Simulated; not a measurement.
## Ti2Ga: a bulk modulus from differences

The cell was reached from a generator's guess, though it ends in a space group that the part of the Crystallography Open Database at hand lists for this formula.

Method: DFT PBE, scalar-relativistic, plane waves, PAW. The final run on the 6-atom cell used 420 eV, a Γ-centred 12×12×6 mesh, 0.10 eV smearing and no spin polarisation.

```cif
data_structure
_symmetry_space_group_name_H-M 'P6_3/mmc'
_symmetry_Int_Tables_number 194
_cell_length_a 4.5295
_cell_length_b 4.5295
_cell_length_c 5.4714
_cell_angle_alpha 90.000
_cell_angle_beta 90.000
_cell_angle_gamma 120.000
_cell_volume 97.21
loop_
_atom_site_label
_atom_site_type_symbol
_atom_site_symmetry_multiplicity
_atom_site_Wyckoff_symbol
_atom_site_fract_x
_atom_site_fract_y
_atom_site_fract_z
_atom_site_occupancy
Ti1 Ti 2 a 0.00000 0.00000 0.00000 1
Ti2 Ti 2 c 0.33333 0.66667 0.25000 1
Ga1 Ga 2 d 0.66667 0.33333 0.25000 1
```

The cell was set to several volumes, with shape and atoms relaxed at each where symmetry leaves them free. Pressure is positive in compression, and energies count from the lowest row. No row has a gap on its mesh.

```
row  V (Å³/atom)  P (GPa)  ΔE (meV/atom)
  1       14.258    19.84          107.8
  2       14.744        ?              ?
  3       15.230     8.41           24.0
  4       15.716     3.88            5.6
  5       16.202     0.00            0.0
  6       16.688    -3.33            5.3
  7       17.174    -6.18           19.9
  8       17.822    -9.37           51.7
```

**Question.** Find B = −V·ΔP/ΔV from rows 4 and 6 and from rows 1 and 3, and from the two its slope B′ and its value B0 at zero pressure.

**Answer.** Rows 4 and 6 give −(15.716 + 16.688)/2 × (-3.33 − (3.88))/(16.688 − 15.716) = 120.2 GPa at a mean pressure of 0.27 GPa. Rows 1 and 3 give −(14.258 + 15.230)/2 × (8.41 − (19.84))/(15.230 − 14.258) = 173.4 GPa at a mean pressure of 14.12 GPa. So B′ = (173.4 − 120.2)/(14.12 − (0.27)) = 3.84 and B0 = 120.2 − 3.84 × (0.27) = 119.2 GPa. A third-order Birch–Murnaghan fit to all the energies gives B0 = 119.7 GPa and B′ = 4.1.

**Question.** Estimate the pressure and energy of row 2.

**Answer.** From row 5, V0 = 16.202 × (1 + (0.00)/119.2) = 16.202 Å³/atom. Murnaghan's form P = (B0/B′)·[(V0/V)^B′ − 1] gives (119.2/3.84) × [(16.202/14.744)^3.84 − 1] = 13.55 GPa; the computed pressure is 13.69 GPa, so the estimate is off by -0.14 GPa. The work of compression from row 3, with the mean of the two pressures, gives ΔE = 24.0 + (13.55 + 8.41)/2 × (15.230 − 14.744)/160.2 × 1000 = 57.3 meV/atom (1 eV/Å³ = 160.2 GPa); the computed value is 57.2 meV/atom.

All volumes keep the k mesh of the relaxed cell. A later test with randomly moved atoms came back to the same energy, though modes that don't fit the test's cell weren't probed.

Wall time of the runs with 6 atoms in the input, where recorded: PBE cell relaxation (2 runs), 15 to 92 s each; PBE fixed-volume relaxation (7 runs), 54 to 69 s each. They ran on one thread of Intel Xeon Platinum 8259CL (Skylake/Cascade Lake). Launch command: `dft run input.yaml --threads 1 --pin off --max-ram 2560MiB --backend cpu --events-out ev --progress --plain --runs-dir out`. Each time covers all that its run computed. The hosts were shared, so the times are rough. The program was a development build.
